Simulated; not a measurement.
CsSbF6 in space group R-3 (No. 148; Cs on 3b, Sb on 3a, F on 18f), DFT-r²SCAN with PAW potentials. The conduction-band minimum lies at Γ, with 1 equivalent valley. Second derivatives d²E/dk² of the lowest band at one valley (eV·Å²), along Cartesian directions:

```tsv
direction	d²E/dk²
[100]	9.491
[010]	9.491
[001]	8.432
[110]	9.491
[101]	8.962
[011]	8.962
```

**Question.** Find the principal effective masses, the density-of-states mass and the conductivity mass.

**Answer.** Off-diagonal terms follow from H_xy = H[110] − (H_xx + H_yy)/2, and m*/mₑ = 7.620 eV·Å² over each eigenvalue: 0.80, 0.80, 0.90. One valley's DOS mass (m₁m₂m₃)^(1/3) = 0.84, conductivity mass 3/(Σ 1/mᵢ) = 0.83 mₑ.

**Question.** What effective density of states Nc follows at 300 K for parabolic valleys?

**Answer.** Nc = 2.509e19 × 1 × (0.84)^(3/2) ≈ 1.9e19 cm⁻³.

The workflow started from a Materials Project entry (that database holds measured and hypothetical structures alike); the Crystallography Open Database files this formula in space group No. 148, but the cells were not matched. Its standing as an ambient phase is unchecked. The cell was relaxed with r²SCAN under the symmetry of its start; whether a distortion lowers the energy is not shown. Spin–orbit coupling is left out wherever it is not named.

Potentials: the later of the program's two PAW sets.

Edges and masses are those of Kohn–Sham bands, whose gap is no quasiparticle gap.
